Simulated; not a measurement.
Geometry optimisation: input, command and trajectory.

```yaml
crystal:
  lattice:
    - [4.031768175, 0.0, 0.0]
    - [0.0, 4.031768175, 0.0]
    - [0.0, 0.0, 7.5882205393]
  atoms:
    - { symbol: "Y", position: [0.5, 0.0, 0.6519] }
    - { symbol: "Y", position: [0.0, 0.5, 0.3481] }
    - { symbol: Ge, position: [0.0, 0.0, 0.0] }
    - { symbol: Ge, position: [0.5, 0.5, 0.0] }
    - { symbol: Pd, position: [0.5, 0.0, 0.2324] }
    - { symbol: Pd, position: [0.0, 0.5, 0.7676] }
basis:
  ecutwfc: 420
kpoints:
  mp_grid: { grid: [4, 4, 2] }
hamiltonian:
  xc: pbe
scf:
  occupations: { method: gaussian, width: 0.1 }
  lower_state_search: "off"
output:
  forces: true
  stress: true
  eigenvalues: true
relax:
  adjacent_minimum: "off"
  f_tol: 0.04
  max_steps: 70
  cell: { stress_tol: 0.4 }
```

```bash
dft run input.yaml --threads 1 --pin off --max-ram 2560MiB --backend cpu --events-out ev --progress --plain --runs-dir out
```

Theory: DFT PBE, scalar-relativistic, plane waves, PAW.

Of 7 frames 7 are shown, positions in Å and forces in eV/Å; the SCF threshold varies from step to step. Steps run on the plane waves of an earlier cell, with a Pulay correction in the pressure. The basis is chosen afresh for the last frame, the zero of the energies, and at times for earlier ones too; energy and pressure step there, also at an unchanged geometry.

```xyz
6
Lattice="4.0318 0.0000 0.0000 0.0000 4.0318 0.0000 0.0000 0.0000 7.5882" Properties=species:S:1:pos:R:3:forces:R:3 pbc="T T T" step=1 free_energy_over_end_meV_per_atom=88.16 pressure_GPa=1.82
Y     2.0159    0.0000    4.9468    0.0000    0.0000    0.5213
Y     0.0000    2.0159    2.6415    0.0000    0.0000   -0.5213
Ge    0.0000    0.0000    0.0000    0.0000    0.0000    0.0000
Ge    2.0159    2.0159    0.0000    0.0000    0.0000    0.0000
Pd    2.0159    0.0000    1.7635    0.0000    0.0000    0.5693
Pd    0.0000    2.0159    5.8247    0.0000    0.0000   -0.5693
6
Lattice="4.1736 0.0000 0.0000 0.0000 4.1736 0.0000 0.0000 0.0000 7.3195" Properties=species:S:1:pos:R:3:forces:R:3 pbc="T T T" step=2 free_energy_over_end_meV_per_atom=52.41 pressure_GPa=-1.17
Y     2.0868    0.0000    4.9498    0.0000    0.0000   -0.5918
Y     0.0000    2.0868    2.3697    0.0000    0.0000    0.5918
Ge    0.0000    0.0000    0.0000    0.0000    0.0000    0.0000
Ge    2.0868    2.0868    0.0000    0.0000    0.0000    0.0000
Pd    2.0868    0.0000    1.7848    0.0000    0.0000   -0.2359
Pd    0.0000    2.0868    5.5347    0.0000    0.0000    0.2359
6
Lattice="4.2251 0.0000 0.0000 0.0000 4.2251 0.0000 0.0000 0.0000 6.9495" Properties=species:S:1:pos:R:3:forces:R:3 pbc="T T T" step=3 free_energy_over_end_meV_per_atom=33.54 pressure_GPa=0.70
Y     2.1126    0.0000    4.6204    0.0000    0.0000   -0.0711
Y     0.0000    2.1126    2.3291    0.0000    0.0000    0.0711
Ge    0.0000    0.0000    0.0000    0.0000    0.0000    0.0000
Ge    2.1126    2.1126    0.0000    0.0000    0.0000    0.0000
Pd    2.1126    0.0000    1.7655    0.0000    0.0000   -0.6650
Pd    0.0000    2.1126    5.1840    0.0000    0.0000    0.6650
6
Lattice="4.2848 0.0000 0.0000 0.0000 4.2848 0.0000 0.0000 0.0000 6.9509" Properties=species:S:1:pos:R:3:forces:R:3 pbc="T T T" step=4 free_energy_over_end_meV_per_atom=21.77 pressure_GPa=-1.79
Y     2.1424    0.0000    4.6100    0.0000    0.0000    0.0165
Y     0.0000    2.1424    2.3408    0.0000    0.0000   -0.0165
Ge    0.0000    0.0000    0.0000    0.0000    0.0000    0.0000
Ge    2.1424    2.1424    0.0000    0.0000    0.0000    0.0000
Pd    2.1424    0.0000    1.6949    0.0000    0.0000   -0.4098
Pd    0.0000    2.1424    5.2560    0.0000    0.0000    0.4098
6
Lattice="4.3177 0.0000 0.0000 0.0000 4.3177 0.0000 0.0000 0.0000 6.8294" Properties=species:S:1:pos:R:3:forces:R:3 pbc="T T T" step=5 free_energy_over_end_meV_per_atom=11.41 pressure_GPa=-1.46
Y     2.1589    0.0000    4.5244    0.0000    0.0000    0.0965
Y     0.0000    2.1589    2.3050    0.0000    0.0000   -0.0965
Ge    0.0000    0.0000    0.0000    0.0000    0.0000    0.0000
Ge    2.1589    2.1589    0.0000    0.0000    0.0000    0.0000
Pd    2.1589    0.0000    1.6066    0.0000    0.0000   -0.2899
Pd    0.0000    2.1589    5.2228    0.0000    0.0000    0.2899
6
Lattice="4.4047 0.0000 0.0000 0.0000 4.4047 0.0000 0.0000 0.0000 6.4666" Properties=species:S:1:pos:R:3:forces:R:3 pbc="T T T" step=6 free_energy_over_end_meV_per_atom=1.39 pressure_GPa=0.03
Y     2.2023    0.0000    4.3126    0.0000    0.0000    0.0328
Y     0.0000    2.2023    2.1540    0.0000    0.0000   -0.0328
Ge    0.0000    0.0000    0.0000    0.0000    0.0000    0.0000
Ge    2.2023    2.2023    0.0000    0.0000    0.0000    0.0000
Pd    2.2023    0.0000    1.4010    0.0000    0.0000    0.0122
Pd    0.0000    2.2023    5.0656    0.0000    0.0000   -0.0122
6
Lattice="4.4047 0.0000 0.0000 0.0000 4.4047 0.0000 0.0000 0.0000 6.4666" Properties=species:S:1:pos:R:3:forces:R:3 pbc="T T T" step=7 free_energy_over_end_meV_per_atom=0.00 pressure_GPa=0.21
Y     2.2023    0.0000    4.3126    0.0000    0.0000    0.0328
Y     0.0000    2.2023    2.1540    0.0000    0.0000   -0.0328
Ge    0.0000    0.0000    0.0000    0.0000    0.0000    0.0000
Ge    2.2023    2.2023    0.0000    0.0000    0.0000    0.0000
Pd    2.2023    0.0000    1.4010    0.0000    0.0000    0.0116
Pd    0.0000    2.2023    5.0656    0.0000    0.0000   -0.0116
```

The start puts this composition into another compound's structure type, which needn't suit it. At the end the space group is P4/nmm (tolerance 0.05 Å).

Time: 41 s on 1 thread of Arm Neoverse V1, on a shared host, peak memory 0.42 GiB.

The k mesh is coarse. Spin polarisation was left out, and a magnetic state may lie lower.